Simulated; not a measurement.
BeCdO2:
Space group P3m1 (No. 156); a = 3.0502 Å, b = 3.0502 Å, c = 5.4442 Å, α = 90.00°, β = 90.00°, γ = 120.00°

| atom | site | symmetry | x | y | z |
|---|---|---|---|---|---|
| Cd | 1b | 3m. | 0.3333 | 0.6667 | 0.0268 |
| O | 1b | 3m. | 0.3333 | 0.6667 | 0.4201 |
| Be | 1c | 3m. | 0.6667 | 0.3333 | 0.5196 |
| O | 1c | 3m. | 0.6667 | 0.3333 | 0.8035 |

Relaxed at zero pressure with plane-wave PAW r²SCAN.

Q: The volume is lowered by 6 % and shape and atoms relax at that volume. What pressure results, and how do the axes share the change?

A: 8.5 GPa; a -2.8 %, b -2.8 %, c -0.5 %; the energy rises by 16 meV/atom.

Q: The gap sampled on the k-mesh is 1.26 eV before. And after?

A: 1.20 eV.

Q: Give the new structure.

A: 
Space group P3m1 (No. 156); a = b = 2.965 Å, c = 5.415 Å, α = β = 90.00°, γ = 120.00°

```
atom  site  symmetry       x       y       z
----  ----  --------  ------  ------  ------
Cd      1b       3m.  0.3333  0.6667  0.0309
O       1b       3m.  0.3333  0.6667  0.4206
Be      1c       3m.  0.6667  0.3333  0.5178
O       1c       3m.  0.6667  0.3333  0.8007
```

The phase is kept; no other phase was compared at this pressure.

The start of the workflow was typed in or built on a structure type; neither database checked (COD, Materials Project) lists it. Whether it is the stable phase at ambient conditions was not checked. The cell was relaxed with r²SCAN under the symmetry of its start; whether a distortion lowers the energy is not shown. Scalar-relativistic: spin–orbit coupling is off unless named, which matters more the heavier the elements.

Potentials: the earlier of the program's two PAW sets. The files were generated under PBE; for other functionals the program regenerates the frozen cores, and for LDA and PBEsol the local potential too.
